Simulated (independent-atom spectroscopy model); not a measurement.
Calculated thin-foil intensities (RBEB ionisation, xraylib yields and rates) for an ideal detector. Only a fixed set of main lines is modelled (Kα, Kβ; from Sc Lℓ, Lη, Lα, Lβ1-4,6,15, Lγ1-3; from Gd Mα and Mβ, which are rough), and Siegbahn partners within 80 eV are merged at their weighted mean. Lines under 0.5 % are left out. Conditions: 200 keV beam, spectrum up to 20 keV.

Problem. Every element of the compound shows at least one peak. Which elements are present, and in what ratio?

```
energy (keV)  relative intensity
       0.183               100.0
       2.996                50.8
       3.147                29.7
       4.993                 1.1
       5.633                26.4
       6.196                 1.8
       6.206                11.7
       6.317                 2.6
       6.587                 4.4
       7.183                 2.0
       7.482                 1.0
      11.118                 1.5
      12.809                 2.5
      12.968                22.0
      15.619                 5.0
      15.641                 1.1
      16.202                 7.8
      16.426                0.98
      18.980                 1.7
```

In this model the signal per atom, relative to the largest, is 0.164 for the peak at 0.183, 1.00 for the peak at 2.996, 0.521 for the peak at 5.633.

Solution. SmThB₁₂. Assignments: 0.183 B Kα1,2, 2.996 Th Mα1,2, 3.147 Th Mβ, 4.993 Sm Lℓ, 5.633 Sm Lα1,2, 6.196 Sm Lβ4, 6.206 Sm Lβ1, 6.317 Sm Lβ3, 6.587 Sm Lβ2,15, 7.183 Sm Lγ1, 7.482 Sm Lγ2,3, 11.118 Th Lℓ, 12.809 Th Lα2, 12.968 Th Lα1, 15.619 Th Lβ2,15, 15.641 Th Lβ4, 16.202 Th Lβ1, 16.426 Th Lβ3, 18.980 Th Lγ1. Intensity over signal per atom gives B 100.0/0.164 ≈ 610, Th 50.8/1.00 ≈ 51, Sm 26.4/0.521 ≈ 51, in the ratio 12 : 1 : 1.
